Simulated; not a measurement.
An unnamed-code run. Input:

Unnamed-code input:
```yaml
crystal:
  lattice:
    - [1.6353879756, -6.6623272996, 0.0]
    - [1.6353879756, 6.6623272996, 0.0]
    - [0.0, 0.0, 3.0589279451]
  atoms:
    - { symbol: Al, position: [0.6974971246, 0.3025028754, 0.75] }
    - { symbol: Al, position: [0.3025028754, 0.6974971246, 0.25] }
    - { symbol: B, position: [0.470297085, 0.529702915, 0.25] }
    - { symbol: B, position: [0.529702915, 0.470297085, 0.75] }
    - { symbol: Ru, position: [0.0932559838, 0.9067440162, 0.25] }
    - { symbol: Ru, position: [0.9067440162, 0.0932559838, 0.75] }
kpoints:
  mp_grid: { grid: [13, 13, 13] }
hamiltonian:
  xc: r2scan
  pseudopotentials: { kind: paw }
scf:
  occupations: { method: gaussian, width: 0.05 }
relax:
  f_tol: 0.002
  max_steps: 60
  cell: { stress_tol: 0.03 }
output: { eigenvalues: true }
```

Output (shortened):

```
Relaxation: its limit of steps is 60 (relax.max_steps)
basis.fft_grid_basis auto: the FFT boxes are laid along the combinations [[1, 1, 0], [0, 1, 0], [0, 0, 1]] of the cell's own vectors, 3.271, 6.860 and 3.059 Å …
Pseudopotentials: kind: paw
Pseudopotential: Al, paw, valence charge 3
Pseudopotential: B, paw, valence charge 3
Pseudopotential: Ru, paw, valence charge 16
Functional definition: r2SCAN
Crystal: 6 atoms, lattice volume = 66.657 Å³
Basis set: ecut = 500 eV, 1691 PW (Γ), FFT grids on a1+a2, a2, a3, exchange–correlation on 96×216×96 points (64 copies of the dense FFT grid, shifted against one another)
Bands: 28, of which v1, the nominal top of the filled ones, is band 22 counted from 1 (21 counted from 0)
Symmetry: 8 space group operations
Space group: Cmcm (ITA 63), of the structure as read, at distance tolerance 4.1e-5 Å
k-points: 343 of 2197
PAW frozen core: Al, regenerated for the run's functional
PAW frozen core: B, regenerated for the run's functional
PAW frozen core: Ru, regenerated for the run's functional
Initial wavefunctions: pseudopotential atomic-orbital guess
Eigensolver: davidson
Functional: x = r2scan, c = r2scan; τ floored in thin density (d = 2e-4 eV/Å³)
all-band conjugate gradients solve this SCF's bands
SCF 1 converged in 7 iterations: F = -13176.792122 eV  dr2 = 2.50e-8
relax step   1: F+E_penalty+E_count = -13176.79212249 eV  Δ(F+E_penalty+E_count) = +0.000e0 eV  max|allowed force component| = 8.823e-2 eV/Å  Δτ_max = 0.0000 Å  P = +0.066 GPa  Ω = 66.657 Å³  (7 SCF iters, dr2 threshold 1.00e-7 eV, accepted)
density extrapolation: transplant  |δρ|_rms = 5.136e-2 e/Å³  SAD shift = 1.412e-2 e/Å³
Crystal: 6 atoms, lattice volume = 66.598 Å³
Basis set: ecut = 500 eV, 1695 PW (Γ), FFT grids on a1+a2, a2, a3, exchange–correlation on 96×216×96 points (64 copies of the dense FFT grid, shifted against one another)
Initial density: handed on by an earlier stage of this run
Initial wavefunctions: those handed on with the density
the search or the solves at the SCF's close seem to have found levels that the self-consistency loop had missed (the run counts 1) …
SCF 2 converged in 6 iterations: F = -13176.794696 eV  dr2 = 2.53e-7
relax step   2: F+E_penalty+E_count = -13176.79469620 eV  Δ(F+E_penalty+E_count) = -2.574e-3 eV  max|allowed force component| = 3.544e-2 eV/Å  Δτ_max = 0.0057 Å  P = +0.097 GPa  Ω = 66.598 Å³  energy of the carried Pulay correction = +2.152e-5 eV  (6 SCF …
density extrapolation: transplant  |δρ|_rms = 5.148e-2 e/Å³  SAD shift = 1.679e-2 e/Å³
Crystal: 6 atoms, lattice volume = 66.564 Å³
Basis set: ecut = 500 eV, 1679 PW (Γ), FFT grids on a1+a2, a2, a3, exchange–correlation on 96×216×96 points (64 copies of the dense FFT grid, shifted against one another)
SCF 3 converged in 6 iterations: F = -13176.796604 eV  dr2 = 5.20e-7
relax step   3: F+E_penalty+E_count = -13176.79660354 eV  Δ(F+E_penalty+E_count) = -1.907e-3 eV  max|allowed force component| = 2.858e-2 eV/Å  Δτ_max = 0.0042 Å  P = -0.054 GPa  Ω = 66.564 Å³  energy of the carried Pulay correction = +3.359e-5 eV  (6 SCF …
density extrapolation: transplant  |δρ|_rms = 5.127e-2 e/Å³  SAD shift = 5.341e-3 e/Å³
Crystal: 6 atoms, lattice volume = 66.513 Å³
SCF 4 converged in 4 iterations: F = -13176.796765 eV  dr2 = 3.16e-7
relax step   4: F+E_penalty+E_count = -13176.79676460 eV  Δ(F+E_penalty+E_count) = -1.611e-4 eV  max|allowed force component| = 2.972e-2 eV/Å  Δτ_max = 0.0018 Å  P = +0.133 GPa  Ω = 66.513 Å³  energy of the carried Pulay correction = +5.232e-5 eV  (4 SCF …
density extrapolation: transplant  |δρ|_rms = 5.135e-2 e/Å³  SAD shift = 4.458e-3 e/Å³
Crystal: 6 atoms, lattice volume = 66.578 Å³
Basis set: ecut = 500 eV, 1683 PW (Γ), FFT grids on a1+a2, a2, a3, exchange–correlation on 96×216×96 points (64 copies of the dense FFT grid, shifted against one another)
SCF 5 converged in 4 iterations: F = -13176.796843 eV  dr2 = 1.58e-7
relax step   5: F+E_penalty+E_count = -13176.79684344 eV  Δ(F+E_penalty+E_count) = -7.884e-5 eV  max|allowed force component| = 2.565e-3 eV/Å  Δτ_max = 0.0018 Å  P = -0.076 GPa  Ω = 66.578 Å³  energy of the carried Pulay correction = +2.853e-5 eV  (4 SCF …
density extrapolation: transplant  |δρ|_rms = 5.129e-2 e/Å³  SAD shift = 8.014e-4 e/Å³
Crystal: 6 atoms, lattice volume = 66.541 Å³
SCF 6 converged in 4 iterations: F = -13176.796864 eV  dr2 = 1.27e-8
relax step   6: F+E_penalty+E_count = -13176.79686386 eV  Δ(F+E_penalty+E_count) = -2.042e-5 eV  max|allowed force component| = 1.612e-3 eV/Å  Δτ_max = 0.0002 Å  P = +0.054 GPa  Ω = 66.541 Å³  energy of the carried Pulay correction = +4.205e-5 eV  (4 SCF …
density extrapolation: transplant  |δρ|_rms = 5.129e-2 e/Å³  SAD shift = 3.449e-4 e/Å³
Crystal: 6 atoms, lattice volume = 66.557 Å³
SCF 7 converged in 4 iterations: F = -13176.796861 eV  dr2 = 6.14e-9
relax step   7: F+E_penalty+E_count = -13176.79686119 eV  Δ(F+E_penalty+E_count) = +2.665e-6 eV  max|allowed force component| = 8.230e-4 eV/Å  Δτ_max = 0.0001 Å  P = -0.001 GPa  Ω = 66.557 Å³  energy of the carried Pulay correction = +3.608e-5 eV  (4 SCF …
Crystal: 6 atoms, lattice volume = 66.557 Å³
Initial wavefunctions: pseudopotential atomic-orbital guess (no wavefunctions were taken with the density)
SCF 8 converged in 6 iterations: F = -13176.796857 eV  dr2 = 1.44e-12
relax step   8: F+E_penalty+E_count = -13176.79685655 eV  Δ(F+E_penalty+E_count) = +4.641e-6 eV  max|allowed force component| = 8.461e-4 eV/Å  Δτ_max = 0.0000 Å  P = -0.001 GPa  Ω = 66.557 Å³  stress off target by 8.70e-3 GPa  SCF on the basis re-selected at …
SCF converged after 6 iterations
Free energy (F): -13176.796857 eV
Harris-Foulkes:  -13176.796857 eV  (|F-HF|=5.46e-12)
Internal energy: -13176.792502 eV  (E = F + TS)
E sigma→0 (E₀):  -13176.794679 eV
Entropy (-TS):   -0.004354 eV (-0.726 meV/atom)
Fermi energy:    16.247640 eV
--- Per-component energies (eV) ---
  E_band       = -258.251839
  E_kinetic    = 1181.663566
  E_local      = -4355.266341  (includes V_loc(G=0)·N_el)
  E_nonlocal   = 730.882798
  E_hartree    = 1648.017117
  E_xc         = -507.817111
  E_vxc        = -683.638177  (∫ρ·V_xc dr)
  E_paw        = -8066.606017  (= ΣΔE_a)
  E_vpaw       = -472.456238  (= ΣTr[D̂ρ^β])
  E_aug_tail   = 0.000177  (compensation charges beyond the density's cutoff)
  E_vtau       = 44.528172  (kinetic-family band-sum trace: ∫τ·v_τ [+ j·A + Jᵃ·Aᵃ] dr)
  E_ewald      = -3806.887679
  E_core_change = -0.779011  (= ΣΔE_core)
  E_smearing   = -0.004354  (= −TS)
  E_closure    = 0.000000  (closes the sum)
  Σ components = -13176.796857   (vs F -13176.796857, Δ=0.00e0)
--- Forces (eV/Å), atoms counted from 1 ---
  atom   1  Al     0.00000000    -0.00047118     0.00000000
  atom   2  Al     0.00000000     0.00047118     0.00000000
  atom   3  B      0.00000000     0.00084609     0.00000000
  atom   4  B      0.00000000    -0.00084609     0.00000000
  atom   5  Ru     0.00000000     0.00070791     0.00000000
  atom   6  Ru     0.00000000    -0.00070791     0.00000000
  max |Σ_I F_I| component: 1.04e-17 eV/Å
--- Stress (GPa, compression-positive) ---
       -0.008704       0.000000       0.000000
        0.000000       0.004477       0.000000
        0.000000       0.000000       0.002028
  P = ⅓ Tr σ = -0.0007 GPa (-0.007 kbar)
  The stress holds the Pulay correction. Without it, at fixed plane waves, as pw.x and ABINIT print it: P = -0.0589 GPa
  The stress includes an estimate of the error left by incomplete SCF convergence (largest component  0.0000 GPa …
--- Band table (eV; the first three rows and the last of 343) ---
  k-point 0: bands = ["-58.8699", "-58.8500", "-28.2649", "-28.1454", "-28.1158", "-28.0856", "-28.0338", "-27.9852", "2.1915", "5.8864", "6.3672", "10.9469", "11.2999", "11.3208", "11.3828", "11.7530", "13.0415", "13.9551", "14.6648", "15.0360", "15.2167", …
  k-point 1: bands = ["-58.8688", "-58.8495", "-28.2621", "-28.1439", "-28.1152", "-28.0916", "-28.0389", "-27.9955", "2.2795", "5.9612", "6.4748", "10.6126", "10.9694", "11.3706", "11.7978", "11.8610", "13.0686", "13.8517", "14.5738", "14.8204", "15.1606", …
  k-point 2: bands = ["-58.8660", "-58.8483", "-28.2543", "-28.1397", "-28.1135", "-28.1114", "-28.0502", "-28.0234", "2.5394", "6.1848", "6.7908", "9.7417", "11.0279", "11.4992", "11.9099", "12.0473", "13.1703", "13.4785", "14.4174", "14.4768", "15.0037", …
  k-point 342: bands = ["-58.8485", "-58.8461", "-28.2368", "-28.2320", "-28.1141", "-28.1134", "-28.1105", "-28.1026", "5.0677", "5.8959", "7.9093", "8.8449", "10.7282", "11.2518", "11.3966", "11.6215", "12.3135", "12.3734", "13.9623", "14.1914", "14.9916", …
  band table: 28 of 28 bands, residual norms ≤ 1.0e-3 eV
--- Relaxed structure (7 steps of the walk, 7 accepted, 1 SCFs on fresh bases) ---
  F+E_penalty+E_count = -13176.79685655 eV   max|allowed force component| = 8.461e-4 eV/Å   (the final SCF, on the basis selected at the relaxed cell)
to start a new deck from the relaxed geometry:
  cell:  # Å, volume = 66.5573 Å³
    - [1.6165793701697235, -6.731622007538748, -3.744300237340035e-18]
    - [1.6165793701697235, 6.731622007538748, 3.744300237340035e-18]
    - [3.1067891444213586e-84, 1.7191506985151658e-18, 3.0580815740074905]
  atoms:
    - { symbol: Al, position: [0.6972845808634144, 0.3027154191365856, 0.7500000000000001] }
    - { symbol: Al, position: [0.3027154191365856, 0.6972845808634144, 0.25] }
    - { symbol: B, position: [0.47002569867235827, 0.5299743013276418, 0.25] }
    - { symbol: B, position: [0.5299743013276418, 0.47002569867235827, 0.7500000000000001] }
    - { symbol: Ru, position: [0.09399629187340885, 0.9060037081265911, 0.25] }
    - { symbol: Ru, position: [0.9060037081265911, 0.09399629187340885, 0.7500000000000001] }
```

Cost: around 9 core-minutes (rough) on shared cores.

The start of the workflow was typed in or built on a structure type; neither database checked (COD, Materials Project) lists it. Whether it is the stable phase at ambient conditions was not checked. The cell was relaxed with r²SCAN under the symmetry of its start; whether a distortion lowers the energy is not shown. No spin polarisation was allowed. Spin–orbit coupling is left out wherever it is not named.

Potentials: the later of the program's two PAW sets.

The unnamed code is a plane-wave DFT program.
